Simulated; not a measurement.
Computed with an electronic-structure code (plane waves, PAW, 420 eV cutoff): HSE06, scalar-relativistic, collinear spin, 6×6×6 k-mesh, Gaussian smearing of 0.05 eV; PAW files: the program's generated set soft_2.

A compound XSb has these computed properties.

| Property | Result |
| --- | --- |
| Space group | C2/m (No. 12) |
| Conventional cell | a = 7.569 Å, b = 4.451 Å, c = 4.346 Å, α = 90.00°, β = 124.55°, γ = 90.00° |
| Volume | 30.15 Å³/atom |
| Band gap | zero (metallic) |
| Density of states at the Fermi level | about 0.8 states/(eV·atom) |
| Magnetic state | ferromagnetic (the only order tried) |
| Site spin moments | X 0.95 μB |
| Spin moment of the cell | 1.04 μB |
| f electrons (orthogonalised atomic orbitals) | X 1.54 |

Sites: X on 2d, Sb on 2a.

Which element is X?
A. Pa
B. Fr
C. At
D. Th

A. X is Pa, so the compound is PaSb.

This is a trial structure: such lanthanide and actinide compounds mostly take the rock-salt structure.

Open d and f shells can converge to several self-consistent states; this is the one that the run reached. Under the hybrid only the volume was relaxed: the cell's shape and the atoms' positions come from a cheaper relaxation on a coarse mesh. For elements this heavy, spin–orbit coupling would shift levels and gaps; it isn't included here. For a metal under a hybrid functional this mesh is coarse. Site moments are of spin, integrated over atomic spheres. Only parallel moments were tried, so the real magnetic order may be another.

The HSE06 single point behind this (2 atoms in its input) took 19 min of wall time on 4 threads of Arm Neoverse N1, with a peak memory of 3.2 GiB. The command was `dft run input.yaml --threads 4 --pin off --max-ram 6144MiB --backend cpu --events-out ev --progress --plain --runs-dir out`. The host was shared, so the time is rough. The program was a development build.
